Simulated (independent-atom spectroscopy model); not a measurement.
Simulated: angle-resolved photoelectron peak ratio of a uniform film on a substrate, with effective attenuation lengths from TPP-2M inelastic mean free paths (nominal band gaps) corrected for elastic scattering by the single-scattering albedo, Dirac-Hartree-Slater cross sections, magic-angle geometry in the dipole approximation. Angles are from the surface normal. Film NbN (8.35 g/cm³) on SrTiO₃ (5.12 g/cm³), photon energy 1253.6 eV, peaks Nb 3d5/2 (film) and O 1s (substrate).

Attenuation lengths: 1.37 nm for the film peak in the film, 1.00 nm for the substrate peak in the film and 1.25 nm in the substrate.

Task: The model is R = R∞·[1 − exp(−d/(L_f cos θ))]/exp(−d/(L_s cos θ)), with L_f and L_s the lengths of the film and substrate peaks in the film, and R∞ = 1.771 the ratio of the two bulk signals. How thick is the film?

```csv
emission angle (°),film/substrate ratio
0,8.81
10,9.14
20,10.2
30,12.6
40,17.5
45,22.1
50,29.7
55,43.7
```

Result: d = 1.9 nm. At normal emission 1 − exp(−d/L_f) = 0.750 and exp(−d/L_s) = 0.151, which gives R ≈ 8.81.
